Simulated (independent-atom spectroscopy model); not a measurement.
X-ray reflectivity of Au / Co / Nb / Al₂O₃

Calculated: specular X-ray reflectivity by Parratt recursion with Névot-Croce roughness and Henke factors; no beam divergence or background; θ is the grazing angle of incidence, not 2θ. Photon energy 8047.8 eV; layers from the top.

```csv
layer,density (g/cm³),thickness (nm),roughness of its top (nm)
Au,19.26,5.42,0.54
Co,8.06,25.6,0.99
Nb,7.74,41,0.82
Al₂O₃,3.95,substrate,0.11
```

```tsv
θ (°)	log₁₀ R
0.06	-0.01
0.07	-0.01
0.08	-0.01
0.09	-0.02
0.1	-0.02
0.11	-0.02
0.12	-0.02
0.13	-0.02
0.14	-0.03
0.15	-0.03
0.16	-0.03
0.17	-0.03
0.18	-0.03
0.19	-0.04
0.2	-0.04
0.21	-0.04
0.22	-0.04
0.23	-0.04
0.24	-0.05
0.25	-0.05
0.26	-0.05
0.27	-0.06
0.28	-0.06
0.29	-0.06
0.3	-0.07
0.31	-0.07
0.32	-0.07
0.33	-0.08
0.34	-0.08
0.35	-0.09
0.36	-0.10
0.37	-0.11
0.38	-0.12
0.39	-0.13
0.4	-0.15
0.41	-0.16
0.42	-0.18
0.43	-0.19
0.44	-0.21
0.45	-0.23
```

Away from its ends the grid shows no minima deeper than 0.02 in log₁₀ R, and log₁₀ R is -0.2 at 0.45°.
